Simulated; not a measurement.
Starting cell, CrCuO2 (delafossite type, space group R-3m):

```xyz
4
Lattice="1.4819 0.8556 5.6401 -1.4819 0.8556 5.6401 0.0000 -1.7111 5.6401" Properties=species:S:1:pos:R:3 pbc="T T T"
Cu     0.0000     0.0000     0.0000
Cr     0.0000     0.0000     8.4602
O      0.0000     0.0000     1.8295
O      0.0000     0.0000    15.0910
```

In each cell atom 3 (O, nearest neighbour Cu at 1.829 Å; its periodic images, 3.0 Å or more away, move with it) moves by s·(1.000, 0.000, 0.000) (along Cartesian x), the rest being held.

These are PBEsol (plane waves to 420 eV, PAW, scalar-relativistic) values and carry that method's errors. k mesh 10×10×10 (Γ-centred), Fermi-Dirac smearing 0.05 eV. E stands for the smeared free energy. Compression counts positive. F∥ is the force on the atom along that direction. F⊥ is the part of the force across the line. CrCuO2 is run spin-polarised and with no Hubbard U. CrCuO2 was relaxed with its symmetry unable to fall. Relaxed CrCuO2 ends ferromagnetic. Other magnetic orders were not checked, so this need not be the ground state. ΔE is measured from the undisplaced structure.

| s (Å) | ΔE (meV/cell) | P (GPa) | |F⊥| (eV/Å) | F∥ (eV/Å) |
|---|---|---|---|---|
| -0.550 | 1736 | 15.3 | 7.008 | 6.324 |
| -0.440 | 1104 | 9.7 | 4.424 | 5.131 |
| -0.330 | 612 | 5.4 | 2.435 | 3.793 |
| -0.220 | 268 | 2.4 | 1.062 | 2.471 |
| -0.110 | 66 | 0.6 | 0.262 | 1.212 |
| 0.000 | 0 | 0.0 | 0.000 | 0.000 |
| 0.110 | 66 | 0.6 | 0.262 | -1.212 |
| 0.220 | 268 | 2.4 | 1.062 | -2.471 |
| 0.330 | 612 | 5.4 | 2.435 | -3.793 |
| 0.440 | 1104 | 9.7 | 4.424 | -5.131 |
| 0.550 | 1736 | 15.3 | 7.008 | -6.324 |

Derived quantities:

- Energy at s = 0.550 Å: 1736 meV/cell
- Force along the line at s = -0.550 Å: 6.32 eV/Å
- Symmetry of the curve: even: the same for both signs
- Shape of the curve: a single well with its minimum at or next to zero displacement
- Force constant k = d²E/ds² at s = 0 (finite differences): 11.0 eV/Å²
- Harmonic estimate at the end of the scan: ½ks² = 1657 meV/cell against the computed 1736 meV/cell, so the well is close to harmonic there

(For displaced atoms, the force is minus the slope of the energy, and its curvature is a force constant, which sets phonon frequencies.)
